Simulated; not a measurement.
Input file for the program:

Input:
```yaml
crystal:
  lattice:
    - [2.5689221736, 1.4831679085, 9.21224]
    - [-2.5689221736, 1.4831679085, 9.21224]
    - [0.0, -2.9663358169, 9.21224]
  atoms:
    - { symbol: W, position: [0.0895, 0.0895, 0.5896] }
    - { symbol: W, position: [0.5896, 0.0895, 0.0895] }
    - { symbol: W, position: [0.0895, 0.5896, 0.0895] }
    - { symbol: W, position: [0.4104, 0.9105, 0.9105] }
    - { symbol: W, position: [0.9105, 0.9105, 0.4104] }
    - { symbol: W, position: [0.9105, 0.4104, 0.9105] }
    - { symbol: W, position: [0.1655, 0.1655, 0.1655] }
    - { symbol: W, position: [0.8345, 0.8345, 0.8345] }
    - { symbol: W, position: [0.0, 0.0, 0.0] }
    - { symbol: W, position: [0.4518, 0.4518, 0.4518] }
    - { symbol: W, position: [0.5482, 0.5482, 0.5482] }
    - { symbol: W, position: [0.3483, 0.3483, 0.3483] }
    - { symbol: W, position: [0.6517, 0.6517, 0.6517] }
kpoints:
  mp_grid: { grid: [8, 8, 8] }
hamiltonian:
  xc: r2scan
  pseudopotentials: { kind: paw }
scf:
  occupations: { method: gaussian, width: 0.1 }
relax:
  f_tol: 0.02
  max_steps: 150
  cell: {}
output: { eigenvalues: true }
```

Output (shortened):

```
basis.fft_grid_basis auto: the FFT boxes are laid along the combinations [[1, 0, -1], [0, 1, -1], [0, 0, 1]] of the cell's own vectors, 5.138, 5.138 and 9.678 …
Pseudopotential: W, paw, valence charge 14
Functional definition: r2SCAN
Crystal: 13 atoms, lattice volume = 210.600 Å³
Basis set: ecut = 500 eV, 5361 PW (Γ), FFT grids on a1−a3, a2−a3, a3, exchange–correlation on 160×160×288 points (64 copies of the dense FFT grid, shifted against one another)
Bands: 110, of which v1, the nominal top of the filled ones, is band 91 counted from 1 (90 counted from 0)
Symmetry: 12 space group operations
Space group: R-3m (ITA 166), of the structure as read, at distance tolerance 5.9e-5 Å
k-points: 65 of 512
SCF 1 converged in 9 iterations: F = -135159.392704 eV  dr2 = 1.56e-8
relax step   1: F+E_penalty+E_count = -135159.39270373 eV  Δ(F+E_penalty+E_count) = +0.000e0 eV  max|allowed force component| = 1.250e0 eV/Å  Δτ_max = 0.0000 Å  P = +5.658 GPa  Ω = 210.600 Å³  (9 SCF iters, dr2 threshold 1.00e-7 eV, accepted)
Crystal: 13 atoms, lattice volume = 221.546 Å³
Basis set: ecut = 500 eV, 5639 PW (Γ), FFT grids on a1−a3, a2−a3, a3, exchange–correlation on 160×160×288 points (64 copies of the dense FFT grid, shifted against one another)
SCF 2 converged in 10 iterations: F = -135158.634005 eV  dr2 = 1.75e-7
relax step   2: F+E_penalty+E_count = -135158.63400489 eV  Δ(F+E_penalty+E_count) = +7.587e-1 eV  max|allowed force component| = 2.507e0 eV/Å  Δτ_max = 0.1948 Å  P = -7.983 GPa  Ω = 221.546 Å³  energy of the carried Pulay correction = -5.824e-3 eV  (10 SCF …
Crystal: 13 atoms, lattice volume = 215.378 Å³
Basis set: ecut = 500 eV, 5463 PW (Γ), FFT grids on a1−a3, a2−a3, a3, exchange–correlation on 160×160×288 points (64 copies of the dense FFT grid, shifted against one another)
SCF 3 converged in 13 iterations: F = -135159.661369 eV  dr2 = 5.30e-11
relax step   3: F+E_penalty+E_count = -135159.66136929 eV  Δ(F+E_penalty+E_count) = -2.687e-1 eV  max|allowed force component| = 2.463e-1 eV/Å  Δτ_max = 0.0579 Å  P = -1.910 GPa  Ω = 215.378 Å³  energy of the carried Pulay correction = -2.579e-3 eV  (13 SCF iters, accepted)
Crystal: 13 atoms, lattice volume = 214.024 Å³
Basis set: ecut = 500 eV, 5415 PW (Γ), FFT grids on a1−a3, a2−a3, a3, exchange–correlation on 160×160×288 points (64 copies of the dense FFT grid, shifted against one another)
SCF 4 converged in 7 iterations: F = -135159.675516 eV  dr2 = 1.07e-7
relax step   4: F+E_penalty+E_count = -135159.67551613 eV  Δ(F+E_penalty+E_count) = -1.415e-2 eV  max|allowed force component| = 1.252e-1 eV/Å  Δτ_max = 0.0094 Å  P = -0.064 GPa  Ω = 214.024 Å³  energy of the carried Pulay correction = -1.854e-3 eV  (7 SCF …
Crystal: 13 atoms, lattice volume = 213.987 Å³
Basis set: ecut = 500 eV, 5439 PW (Γ), FFT grids on a1−a3, a2−a3, a3, exchange–correlation on 160×160×288 points (64 copies of the dense FFT grid, shifted against one another)
SCF 5 converged in 8 iterations: F = -135159.684745 eV  dr2 = 3.02e-7
relax step   5: F+E_penalty+E_count = -135159.68474469 eV  Δ(F+E_penalty+E_count) = -9.229e-3 eV  max|allowed force component| = 5.077e-2 eV/Å  Δτ_max = 0.0371 Å  P = +0.148 GPa  Ω = 213.987 Å³  energy of the carried Pulay correction = -1.834e-3 eV  (8 SCF …
Crystal: 13 atoms, lattice volume = 214.114 Å³
Basis set: ecut = 500 eV, 5453 PW (Γ), FFT grids on a1−a3, a2−a3, a3, exchange–correlation on 160×160×288 points (64 copies of the dense FFT grid, shifted against one another)
SCF 6 converged in 7 iterations: F = -135159.685614 eV  dr2 = 2.46e-7
relax step   6: F+E_penalty+E_count = -135159.68561387 eV  Δ(F+E_penalty+E_count) = -8.692e-4 eV  max|allowed force component| = 4.997e-2 eV/Å  Δτ_max = 0.0107 Å  P = +0.044 GPa  Ω = 214.114 Å³  energy of the carried Pulay correction = -1.903e-3 eV  (7 SCF …
Crystal: 13 atoms, lattice volume = 214.135 Å³
Basis set: ecut = 500 eV, 5451 PW (Γ), FFT grids on a1−a3, a2−a3, a3, exchange–correlation on 160×160×288 points (64 copies of the dense FFT grid, shifted against one another)
SCF 7 converged in 6 iterations: F = -135159.685838 eV  dr2 = 1.52e-7
relax step   7: F+E_penalty+E_count = -135159.68583809 eV  Δ(F+E_penalty+E_count) = -2.242e-4 eV  max|allowed force component| = 8.075e-3 eV/Å  Δτ_max = 0.0033 Å  P = +0.006 GPa  Ω = 214.135 Å³  energy of the carried Pulay correction = -1.914e-3 eV  (6 SCF …
Crystal: 13 atoms, lattice volume = 214.135 Å³
SCF 8 converged in 6 iterations: F = -135159.687829 eV  dr2 = 9.97e-11
relax step   8: F+E_penalty+E_count = -135159.68782905 eV  Δ(F+E_penalty+E_count) = -1.991e-3 eV  max|allowed force component| = 8.077e-3 eV/Å  Δτ_max = 0.0000 Å  P = +0.012 GPa  Ω = 214.135 Å³  stress off target by 2.90e-2 GPa  SCF on the basis re-selected …
SCF converged after 6 iterations
Free energy (F): -135159.687829 eV
Harris-Foulkes:  -135159.687829 eV  (|F-HF|=2.91e-11)
Internal energy: -135159.619604 eV  (E = F + TS)
E sigma→0 (E₀):  -135159.653716 eV
Entropy (-TS):   -0.068225 eV (-5.248 meV/atom)
Fermi energy:    21.235409 eV
--- Per-component energies (eV) ---
  E_band       = -1419.690119
  E_kinetic    = 5853.001088
  E_local      = -8513.569312  (includes V_loc(G=0)·N_el)
  E_nonlocal   = 17.523565
  E_hartree    = 3076.934174
  E_xc         = -3233.520042
  E_vxc        = -3373.312613  (∫ρ·V_xc dr)
  E_paw        = -111711.451130  (= ΣΔE_a)
  E_vpaw       = -1731.632401  (= ΣTr[D̂ρ^β])
  E_aug_tail   = -0.000604  (compensation charges beyond the density's cutoff)
  E_vtau       = 174.431957  (kinetic-family band-sum trace: ∫τ·v_τ [+ j·A + Jᵃ·Aᵃ] dr)
  E_ewald      = -20640.894009
  E_core_change = -7.643334  (= ΣΔE_core)
  E_smearing   = -0.068225  (= −TS)
  E_closure    =  0.000000  (closes the sum)
  Σ components = -135159.687829   (vs F -135159.687829, Δ=0.00e0)
--- Forces (eV/Å), atoms counted from 1 ---
  atom   1  W      0.00000000    -0.00078248     0.00158366
  atom   2  W      0.00067765     0.00039124     0.00158366
  atom   3  W     -0.00067765     0.00039124     0.00158366
  atom   4  W     -0.00067765    -0.00039124    -0.00158366
  atom   5  W      0.00000000     0.00078248    -0.00158366
  atom   6  W      0.00067765    -0.00039124    -0.00158366
  atom   7  W      0.00000000     0.00000000     0.00807716
  atom   8  W      0.00000000     0.00000000    -0.00807716
  atom   9  W      0.00000000     0.00000000     0.00000000
  atom  10  W      0.00000000     0.00000000     0.00006390
  atom  11  W      0.00000000     0.00000000    -0.00006390
  atom  12  W      0.00000000     0.00000000    -0.00016117
  atom  13  W      0.00000000     0.00000000     0.00016117
  max |Σ_I F_I| component: 8.31e-18 eV/Å
--- Stress (GPa, compression-positive) ---
        0.003924       0.000000       0.000000
        0.000000       0.003924       0.000000
        0.000000       0.000000       0.029045
  P = ⅓ Tr σ = 0.0123 GPa (0.123 kbar)
--- Band table (eV; the first three rows and the last of 65) ---
  k-point 0: bands = ["-54.9807", "-54.9577", "-54.8215", "-54.7860", "-54.4011", "-54.3573", "-54.3347", "-54.2724", "-54.1851", "-54.1294", "-54.1294", "-54.1294", "-54.1294", "-19.3637", "-19.3020", "-18.7563", "-18.6744", "-18.6744", "-18.6585", …
  k-point 1: bands = ["-54.9798", "-54.9585", "-54.8203", "-54.7872", "-54.3973", "-54.3510", "-54.3315", "-54.2725", "-54.1875", "-54.1364", "-54.1339", "-54.1294", "-54.1294", "-19.3114", "-19.2466", "-18.7469", "-18.6750", "-18.6706", "-18.6399", …
  k-point 2: bands = ["-54.9775", "-54.9605", "-54.8168", "-54.7904", "-54.3888", "-54.3340", "-54.3208", "-54.2723", "-54.1962", "-54.1557", "-54.1439", "-54.1294", "-54.1294", "-19.1724", "-19.1020", "-18.7206", "-18.6720", "-18.6470", "-18.6173", …
  k-point 64: bands = ["-54.9807", "-54.9577", "-54.8215", "-54.7860", "-54.3963", "-54.3736", "-54.3160", "-54.2802", "-54.1845", "-54.1294", "-54.1294", "-54.1294", "-54.1294", "-19.4051", "-19.2490", "-18.6930", "-18.6930", "-18.6584", "-18.6326", …
--- Relaxed structure (7 steps of the walk, 6 accepted, 1 SCFs on fresh bases) ---
  F+E_penalty+E_count = -135159.68782905 eV   max|allowed force component| = 8.077e-3 eV/Å   (the final SCF, on the basis selected at the relaxed cell)
  cell:  # Å, volume = 214.1353 Å³
    - [2.575613703087553, 1.4870312648229451, 9.318287654375718]
    - [-2.575613703087553, 1.4870312648229451, 9.318287654375718]
    - [0.0, -2.974062529595316, 9.31828765438379]
  atoms:
    - { symbol: W, position: [0.08946409684352793, 0.08946409684352793, 0.5860438068590723] }
    - { symbol: W, position: [0.5860438068590723, 0.08946409684352807, 0.08946409684352796] }
    - { symbol: W, position: [0.08946409684352807, 0.5860438068590723, 0.08946409684352796] }
    - { symbol: W, position: [0.41395619314092763, 0.9105359031564719, 0.9105359031564718] }
    - { symbol: W, position: [0.9105359031564718, 0.9105359031564718, 0.4139561931409273] }
    - { symbol: W, position: [0.9105359031564719, 0.41395619314092763, 0.9105359031564718] }
    - { symbol: W, position: [0.16724697946515285, 0.16724697946515285, 0.16724697946515282] }
    - { symbol: W, position: [0.8327530205348473, 0.8327530205348473, 0.8327530205348471] }
    - { symbol: W, position: [0.0, 0.0, 0.0] }
    - { symbol: W, position: [0.45484423381364064, 0.45484423381364064, 0.45484423381364053] }
    - { symbol: W, position: [0.5451557661863594, 0.5451557661863594, 0.5451557661863593] }
    - { symbol: W, position: [0.34676149711417403, 0.34676149711417403, 0.346761497114174] }
    - { symbol: W, position: [0.653238502885826, 0.653238502885826, 0.6532385028858259] }
```

Cost: roughly 21 core-minutes on shared cores.

The start of the workflow was typed in or built on a structure type; neither database checked (COD, Materials Project) lists it. It is not the phase usual at ambient conditions (space group No. 229). Symmetry was held in the r²SCAN relaxation; its stability against distortions is not shown here. No spin polarisation was allowed. Scalar-relativistic: spin–orbit coupling is off unless named, which matters more the heavier the elements.

Potentials: the later of the program's two PAW sets.

The program is a plane-wave DFT code.
